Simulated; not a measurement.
**Magnetic orders of CdCo3N**

Theory: DFT r2SCAN, scalar-relativistic, plane waves, PAW.

```
Cd Co N
1.0
     3.84190    0.00000    0.00000
     0.00000    3.84190    0.00000
     0.00000    0.00000    3.84190
Cd Co N
1 3 1
Direct
  0.00000 0.00000 0.00000
  0.00000 0.50000 0.50000
  0.50000 0.00000 0.50000
  0.50000 0.50000 0.00000
  0.50000 0.50000 0.50000
```

The plane-wave cutoff is 500 eV. The Γ-centred k-mesh is 10×10×10, the occupation rule is Gaussian smearing, 0.1 eV and the list of starting moments (μB, in atom order) is 0 3 3 3 0. The check for lower electronic states after the SCF is off.

All runs keep this geometry, which isn't relaxed for the lowest state (largest force there 0.000 eV/Å, pressure -3.3 GPa) and needn't be a stable compound; relaxing each order would shift the differences by some 20 meV/atom, going by the pressures and a bulk modulus of about 150 GPa. r2SCAN tends to overstate moments in metals, so a weak moment here may be absent in the real material. Site moments are spin moments in atom-centred spheres that scale with the neighbour distance. The states are those that the runs reached from these starts; a lower one can exist. No antiferromagnetic start is among these.

Order the starts by the energy of the state that they reach, lowest first.
A. ferromagnetic
B. no spin

A (0.00 meV/atom), B (163 meV/atom).

```tsv
start	ends	energy above lowest (meV/atom)	site moments (μB)	gap on mesh (eV)	P (GPa)
no spin	non-magnetic	163	none over 0.05	metal	-10.1
ferromagnetic	ferromagnetic	0.00	Cd -0.06, Co +1.27 (×3), N +0.12	metal	-3.3
```

Cost: 2 runs of about 1.6 core-minutes in all, on Arm Neoverse V2 (shared hosts).